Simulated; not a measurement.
Relaxed candidate structures of Ti$_{2}$C:

A. P-62m (No. 189), hP9, AFLOW prototype A2B_hP9_189_fg_bc (C22, as in Fe2P); a = b = 6.0528 Å, c = 3.1942 Å, α = β = 90.00°, γ = 120.00°; Ti 3f (0.000, 0.255, 0.000); Ti 3g (0.410, 0.410, 0.500); C 1b (0.000, 0.000, 0.500); C 2c (0.333, 0.667, 0.000)

B. Fm-3m (No. 225), cF12, AFLOW prototype AB2_cF12_225_a_c (C1, as in CaF2); a = b = c = 5.2148 Å, α = β = γ = 90.00°; C 4a (0.000, 0.000, 0.000); Ti 8c (0.250, 0.250, 0.250)

C. P-31m (No. 162), hP9, AFLOW prototype AB2_hP9_162_ad_k (as in V2N); a = b = 5.1922 Å, c = 4.8964 Å, α = β = 90.00°, γ = 120.00°; Ti 6k (0.334, 0.334, 0.255); C 1a (0.000, 0.000, 0.000); C 2d (0.333, 0.667, 0.500)

D. P1 (No. 1), aP9; a = 5.047 Å, b = 5.115 Å, c = 5.545 Å, α = 87.48°, β = 70.63°, γ = 61.05°

E. P6₃/mmc (No. 194), hP6; a = b = 3.471 Å, c = 8.514 Å, α = β = 90.00°, γ = 120.00°; C 2b (0.000, 0.000, 0.250); Ti 2a (0.000, 0.000, 0.000); Ti 2d (0.667, 0.333, 0.250)

F. R-3m, hexagonal axes (No. 166), hR3; a = 3.053 Å, b = 3.053 Å, c = 14.319 Å, α = 90.00°, β = 90.00°, γ = 120.00°; Ti 6c (0.000, 0.000, 0.246); C 3b (0.000, 0.000, 0.500)

Q: Order them by energy per atom (lowest first) at the level PBEsol (plane waves to 420 eV, PAW, scalar-relativistic).

A: F (reference), C (+0.07 eV/atom), A (+0.25 eV/atom), B (+0.29 eV/atom), D (+0.34 eV/atom), E (+0.62 eV/atom)

The lowest structure calculated, Fd-3m, cF48, AFLOW prototype AB2_cF48_227_c_e (as in Ti2C), is not among these; it lies 0.01 eV/atom below the lowest of them. Each run could gain symmetry but not lose that of its start, so entries can be saddle points. From databases, or of a type measured for this composition: R-3m, hR3; the others are generated cells (placed on structure types, drawn at random, substituted or restacked) that were not matched to a known phase here. Static energies at zero pressure. No spin polarisation in the result. A magnetic state may lie lower.
